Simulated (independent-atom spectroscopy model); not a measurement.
## X-ray reflectivity of ZrN / Pt / IrO₂ / MgO

Calculated: specular X-ray reflectivity by Parratt recursion with Névot-Croce roughness and Henke factors; no beam divergence or background; θ is the grazing angle of incidence, not 2θ. Photon energy 17479.3 eV; layers from the top.

```
layer  density (g/cm³)  thickness (nm)  roughness of its top (nm)
  ZrN             6.67            4.77                       0.21
   Pt            19.48            6.57                       0.54
 IrO₂            10.21              49                       0.72
  MgO             3.58       substrate                       0.21
```

(θ (°), log₁₀ R): (0.060, -0.01), (0.070, -0.01), (0.080, -0.01), (0.090, -0.01), (0.100, -0.01), (0.110, -0.02), (0.120, -0.02), (0.130, -0.02), (0.140, -0.03), (0.150, -0.03), (0.160, -0.04), (0.170, -0.05), (0.180, -0.06), (0.190, -0.08), (0.200, -0.10), (0.210, -0.14), (0.220, -0.19), (0.230, -0.25), (0.240, -0.33), (0.250, -0.44), (0.260, -0.54), (0.270, -0.70), (0.280, -0.79), (0.290, -0.93), (0.300, -1.11), (0.310, -1.13), (0.320, -1.25), (0.330, -1.43), (0.340, -1.41), (0.350, -1.53), (0.360, -1.80), (0.370, -1.77), (0.380, -1.91), (0.390, -2.32), (0.400, -2.18), (0.410, -2.28), (0.420, -2.58), (0.430, -2.20), (0.440, -2.22), (0.450, -2.37), (0.460, -2.09), (0.470, -2.07), (0.480, -2.26), (0.490, -2.14), (0.500, -2.07), (0.510, -2.30), (0.520, -2.37), (0.530, -2.26), (0.540, -2.46), (0.550, -2.79), (0.560, -2.65), (0.570, -2.75), (0.580, -3.37), (0.590, -3.39), (0.600, -3.26), (0.610, -3.91), (0.620, -4.64), (0.630, -3.99), (0.640, -4.42), (0.650, -4.05)

The reflectivity stays below one half from 0.24° on. Away from its ends the grid shows 11 minima deeper than 0.02 in log₁₀ R, and log₁₀ R is -4.1 at 0.65°. Above the critical angle this step would barely resolve the fastest fringes.
